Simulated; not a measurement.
BeTe (zinc blende, F-43m) at seven volumes, the unnamed program at the LDA level (PAW), scaled uniformly. One row is withheld.

```
V (Å³/atom)  P (GPa)
-----------  -------
19.493          7.26
20.135          4.47
20.778          2.07
21.421          0.01
22.063         -1.77
22.706             ?
23.348         -4.62
```

Q: Fit the shown pressures and predict the withheld one.

A: Third-order Birch–Murnaghan: P = (3/2)B₀(x^(7/2) − x^(5/2))[1 + (3/4)(B′ − 4)(x − 1)] with x = (V₀/V)^(2/3). Least squares on the six rows gives V₀ = 21.423 Å³/atom, B₀ = 63.72 GPa, B′ = 3.98. At V = 22.706, x = 0.9620 and P = -3.30 GPa. The run itself gave -3.30 GPa.

Symmetry was held in the LDA relaxation. Scalar-relativistic: spin–orbit coupling is off unless named, which matters more the heavier the elements.

Potentials: the earlier of the program's two PAW sets. The files were generated under PBE; for other functionals the program regenerates the frozen cores, and for LDA and PBEsol the local potential too.
